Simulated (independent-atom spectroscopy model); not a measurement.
**X-ray reflectivity of Au / GaN / Al / CaF₂ / SrTiO₃**

Simulated: specular X-ray reflectivity by Parratt recursion with Névot-Croce roughness and Henke factors; no beam divergence or background; θ is the grazing angle of incidence, not 2θ. Photon energy 10000 eV; layers from the top.

| layer | density (g/cm³) | thickness (nm) | roughness of its top (nm) |
| --- | --- | --- | --- |
| Au | 17.94 | 16.7 | 0.61 |
| GaN | 5.59 | 20.8 | 0.39 |
| Al | 2.64 | 1.63 | 0.54 |
| CaF₂ | 2.76 | 2.84 | 0.26 |
| SrTiO₃ | 5.12 | substrate | 0.39 |

| θ (°) | log₁₀ R |
| --- | --- |
| 0.07 | -0.01 |
| 0.09 | -0.01 |
| 0.11 | -0.02 |
| 0.13 | -0.02 |
| 0.15 | -0.03 |
| 0.17 | -0.03 |
| 0.19 | -0.03 |
| 0.21 | -0.04 |
| 0.23 | -0.04 |
| 0.25 | -0.05 |
| 0.27 | -0.05 |
| 0.29 | -0.06 |
| 0.31 | -0.07 |
| 0.33 | -0.08 |
| 0.35 | -0.10 |
| 0.37 | -0.12 |
| 0.39 | -0.15 |
| 0.41 | -0.20 |
| 0.43 | -0.31 |
| 0.45 | -0.60 |
| 0.47 | -1.07 |
| 0.49 | -1.14 |
| 0.51 | -1.04 |
| 0.53 | -0.96 |
| 0.55 | -1.07 |
| 0.57 | -1.48 |
| 0.59 | -2.13 |
| 0.61 | -2.06 |
| 0.63 | -1.89 |
| 0.65 | -1.73 |
| 0.67 | -1.59 |
| 0.69 | -1.61 |
| 0.71 | -1.80 |
| 0.73 | -2.18 |
| 0.75 | -2.68 |
| 0.77 | -3.05 |
| 0.79 | -2.72 |
| 0.81 | -2.36 |
| 0.83 | -2.21 |
| 0.85 | -2.19 |
| 0.87 | -2.24 |
| 0.89 | -2.36 |
| 0.91 | -2.62 |
| 0.93 | -3.23 |
| 0.95 | -4.12 |
| 0.97 | -3.26 |
| 0.99 | -3.03 |
| 1.01 | -2.91 |
| 1.03 | -2.73 |
| 1.05 | -2.61 |

The reflectivity stays below one half from 0.43° on. Away from its ends the grid shows 4 minima deeper than 0.02 in log₁₀ R, and log₁₀ R is -2.6 at 1.05°.
